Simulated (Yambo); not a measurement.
Yambo run on SiO2 (space group P6_3/mmc, No. 194). The wavefunctions come from this Quantum ESPRESSO step (LDA, PseudoDojo standard norm-conserving files, scalar-relativistic):

```
&CONTROL
  calculation = 'nscf'
  pseudo_dir = './pseudo'
  outdir = './out'
/
&SYSTEM
  ibrav = 0
  nat = 12
  ntyp = 2
  ecutwfc = 84.0
  ecutrho = 336.0
  occupations = 'fixed'
  force_symmorphic = .true.
  nbnd = 290
/
&ELECTRONS
  conv_thr = 1.2000000000000002e-08
  diago_full_acc = .true.
  diago_thr_init = 1e-08
/
ATOMIC_SPECIES
O 15.9990 O.upf
Si 28.0850 Si.upf
CELL_PARAMETERS angstrom
  5.232809830000   0.000000000000   0.000000000000
 -2.616404915000   4.531746246000   0.000000000000
  0.000000000000   0.000000000000   8.539820000000
ATOMIC_POSITIONS crystal
O   0.000000000000   0.500000000000   0.000000000000
O   0.500000000000   0.000000000000   0.500000000000
O   0.500000000000   0.500000000000   0.000000000000
O   0.000000000000   0.500000000000   0.500000000000
O   0.500000000000   0.000000000000   0.000000000000
O   0.500000000000   0.500000000000   0.500000000000
O   0.666666667000   0.333333333000   0.750000000000
O   0.333333333000   0.666666667000   0.250000000000
Si   0.666666667000   0.333333333000   0.937560000000
Si   0.333333333000   0.666666667000   0.062440000000
Si   0.333333333000   0.666666667000   0.437560000000
Si   0.666666667000   0.333333333000   0.562440000000
K_POINTS automatic
3 3 2 0 0 0
```

Yambo input:

```
rim_cut
gw0
dyson
el_el_corr
HF_and_locXC
ppa
em1d
RandQpts= 1000000
RandGvec= 1 Ry
EXXRLvcs= 84 Ry
VXCRLvcs= 336 Ry
Chimod= "HARTREE"
% BndsRnXp
 1 | 288 |
%
NGsBlkXp= 7 Ry
% LongDrXp
 1.0 | 1.0 | 1.0 |
%
PPAPntXp= 27.2114 eV
% GbndRnge
 1 | 288 |
%
GTermKind= "BG"
DysSolver= "n"
ExtendOut
% QPkrange
 1 | 1 | 32 | 33 |
 2 | 2 | 32 | 33 |
 5 | 5 | 32 | 33 |
 6 | 6 | 32 | 33 |
%
```

k points by index: 1 = Γ, 2 = A, 5 = K, 6 = H.

Table of the .qp output:

```
#    K-point    Band    Eo [eV]    E [eV]    E-Eo [eV]    Vxc [eV]    Vnlxc [eV]    Sc|Eo [eV]    Sc|E [eV]    dSc/dw|Eo [eV]    Re(Z)    Im(Z)
#
    1    32    0.000000    -1.894960    -1.894960    -20.06925    -26.03325    3.666712    4.069032    -5.776949    0.824878    -0.989969E-3
    1    33    5.355070    6.572746    1.217676    -8.164499    -4.183960    -2.617695    -2.762862    -3.243868    0.893487    -0.689830E-3
    2    32    -0.003024    -1.899132    -1.896108    -20.06191    -26.02816    3.667558    4.070146    -5.777299    0.824869    -0.990419E-3
    2    33    6.107391    7.395077    1.287686    -8.532187    -4.489256    -2.597451    -2.755245    -3.334326    0.890841    -0.708619E-3
    5    32    -0.213313    -2.133612    -1.920299    -19.78716    -25.76957    3.652995    4.062113    -5.797037    0.824376    -0.001018
    5    33    8.064493    9.313767    1.249274    -7.355309    -3.690192    -2.269385    -2.415843    -3.189969    0.895071    -0.638773E-3
    6    32    -0.604844    -2.589757    -1.984912    -19.36546    -25.44332    3.668091    4.092948    -5.824077    0.823701    -0.001053
    6    33    8.245029    9.499006    1.253976    -7.140543    -3.404620    -2.335959    -2.481946    -3.167771    0.895725    -0.669473E-3
```
(The two width columns are left out.) Convergence of these settings isn't established.

Geometry of the Materials Project entry, not relaxed at this level.

This is not the ordinary phase of the substance.
